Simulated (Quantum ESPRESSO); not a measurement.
# Electric field gradients in SnH$_{8}$(NCl$_{3}$)$_{2}$

```
SnCl6H8N2
1.0
    0.00000     4.99452     4.99452
    4.99452     0.00000     4.99452
    4.99452     4.99452     0.00000
Sn H N Cl
1 8 2 6
Direct
  0.00000   0.00000   0.00000
  0.30926   0.07222   0.30926
  0.69074   0.92778   0.69074
  0.69074   0.69074   0.69074
  0.30926   0.30926   0.30926
  0.07222   0.30926   0.30926
  0.92778   0.69074   0.69074
  0.69074   0.69074   0.92778
  0.30926   0.30926   0.07222
  0.25000   0.25000   0.25000
  0.75000   0.75000   0.75000
  0.24490   0.75510   0.24490
  0.75510   0.24490   0.75510
  0.24490   0.75510   0.75510
  0.75510   0.24490   0.24490
  0.24490   0.24490   0.75510
  0.75510   0.75510   0.24490
```
Geometry: a computed entry of the Materials Project; it was not checked against measured cells. It is SnH8(NCl3)2 in Fm-3m; whether this form has been observed was not checked. Stability against distortions was not tested. Forces on the atoms reach 0.18 eV/Å at this level.

Computed: field gradients by a PBE PAW density (pw.x of a modified build of Quantum ESPRESSO, JTH datasets) with the all-electron reconstruction of Petrilli and co-workers, 30 Ha, k-mesh 4×4×4 through Γ.

```json
[
 {"site": "Sn (atom 1)", "site symmetry": "m-3m", "Vzz (10²¹ V/m²)": "0", "η_Q": "–", "∣C_Q∣ (MHz)": "–"},
 {"site": "H (atoms 2, 3, 4, 5, 6, 7, …)", "site symmetry": "3m", "Vzz (10²¹ V/m²)": "3.13", "η_Q": "0.00", "∣C_Q∣ (MHz)": "0.22 (²H)"},
 {"site": "N (atoms 10, 11)", "site symmetry": "-43m", "Vzz (10²¹ V/m²)": "0", "η_Q": "–", "∣C_Q∣ (MHz)": "0 (¹⁴N)"},
 {"site": "Cl (atoms 12, 13, 14, 15, 16, 17)", "site symmetry": "4mm", "Vzz (10²¹ V/m²)": "16.19", "η_Q": "0.00", "∣C_Q∣ (MHz)": "32.0 (³⁵Cl)"}
]
```

Quadrupole moments taken as inputs (sizes, barn, from the tables of PySCF and pymatgen): ²H 0.00286, ¹⁴N 0.0204, ³⁵Cl 0.0817.

Convention: |Vzz| is the largest principal value, η_Q = (Vxx − Vyy)/Vzz, |C_Q| = |eQVzz/h|. Cores are frozen. Against all-electron runs on small test molecules, this scheme's |Vzz| missed by −3 to +1 % on H, −3 to −9 % on Cl. The structure is static (0 K, no zero-point motion).
